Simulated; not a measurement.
hypothetical YbSi2 (fluorite)

```
CELL_PARAMETERS angstrom
      0.00000     3.21574     3.21574
      3.21574     0.00000     3.21574
      3.21574     3.21574     0.00000
ATOMIC_POSITIONS crystal
  Yb 0.00000 0.00000 0.00000
  Si 0.25000 0.25000 0.25000
  Si 0.75000 0.75000 0.75000
```

Equation-of-state scan: isotropic scaling of the cell above, V₀ being its volume. Symmetry pins the atoms to their sites.

Method: r2SCAN (plane waves to 500 eV, PAW, scalar-relativistic). k mesh 13×13×13 (Γ-centred), Fermi-Dirac smearing 0.05 eV. E stands for the smeared free energy. Stress and pressure are positive under compression. YbSi2 is run without spin polarisation. YbSi2 was placed on the fluorite prototype; in this space group it isn't among the measured cells at hand, so it is a hypothetical phase, unless it forms under other conditions. YbSi2 was relaxed with its symmetry unable to fall. The filling of the f shell was not checked against other fillings, so treat energies with care. ΔE is measured from the relaxed starting cell. The last digit holds for this mesh only.

```csv
V (Å³/atom),ΔE (meV/atom)
18.622,125.8
19.509,65.9
20.396,27.3
21.283,withheld
22.169,0.0
23.056,5.6
23.943,20.9
24.830,44.3
25.716,74.2
```

Question: Fit a third-order Birch-Murnaghan form (E₀, V₀, B₀, B₀′ free) to the given rows and predict ΔE at V = 21.283.

Answer: Least squares on the 8 given rows: ΔE = E₀ + (9V₀B₀/16)·y²·[2 + (B₀′ − 4)y], y = (V₀/V)^(2/3) − 1, with V₀ = 22.175 Å³/atom, B₀ = 53.48 GPa (160.2 GPa = 1 eV/Å³; the term in eV is multiplied by 1000), B₀′ = 3.86, E₀ = 0.09 meV/atom; root-mean-square residual 0.07 meV/atom. At 21.283 the fit gives 6.5 meV/atom; the calculation gives 6.4 meV/atom, so the interpolation is off by 0.1 (+1.6 %). For the pressure the fit gives 2.4 GPa against the computed 2.4 GPa.

(Under strain, the slope of the energy per volume gives the stress and its curvature an elastic modulus.)
